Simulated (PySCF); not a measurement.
A singly charged cation (singlet), at a geometry that is not a minimum, has these computed properties:

| Property | Value |
|---|---|
| highest occupied level (PBE/def2-TZVPD, PySCF; gas phase, geometry r2SCAN-D4/def2-TZVP) | -12.58 eV |
| highest occupied level (B3LYP/def2-TZVPD, PySCF; gas phase, geometry r2SCAN-D4/def2-TZVP) | -13.35 eV |
| orbital gap (PBE/def2-TZVPD, PySCF; gas phase, geometry r2SCAN-D4/def2-TZVP) | 2.17 eV |
| mean static polarisability (PBE/def2-TZVPD, PySCF; gas phase, geometry r2SCAN-D4/def2-TZVP) | 35.2 bohr³ |
| orbital gap (B3LYP/def2-TZVPD, PySCF; gas phase, geometry r2SCAN-D4/def2-TZVP) | 3.65 eV |
| mean static polarisability (B3LYP/def2-TZVPD, PySCF; gas phase, geometry r2SCAN-D4/def2-TZVP) | 35.1 bohr³ |

Identify it.
(A) C3H5+ (SMILES [CH2+]C=C)
(B) CH3Si+ (SMILES C=[SiH+])
(C) CH5Si+ (SMILES C[SiH2+])
(D) CH3Mg+ (SMILES [CH3][Mg+])

B, CH3Si+ (SMILES C=[SiH+]). The others differ: CH5Si+ (SMILES C[SiH2+]) has orbital gap 4.84 eV (PBE/def2-TZVPD, PySCF; gas phase, geometry B3LYP-D3(BJ)/def2-TZVP) and highest occupied level -14.93 eV (PBE/def2-TZVPD, PySCF; gas phase, geometry B3LYP-D3(BJ)/def2-TZVP); C3H5+ (SMILES [CH2+]C=C) has orbital gap 3.66 eV (PBE/def2-TZVPD, PySCF; gas phase, geometry B3LYP-D3(BJ)/def2-TZVP) and highest occupied level -15.07 eV (PBE/def2-TZVPD, PySCF; gas phase, geometry B3LYP-D3(BJ)/def2-TZVP); CH3Mg+ (SMILES [CH3][Mg+]) has orbital gap 2.95 eV (PBE/def2-TZVPD, PySCF; gas phase, geometry PBE0-D3(BJ)/def2-TZVP) and mean static polarisability 40.9 bohr³ (PBE/def2-TZVPD, PySCF; gas phase, geometry PBE0-D3(BJ)/def2-TZVP).
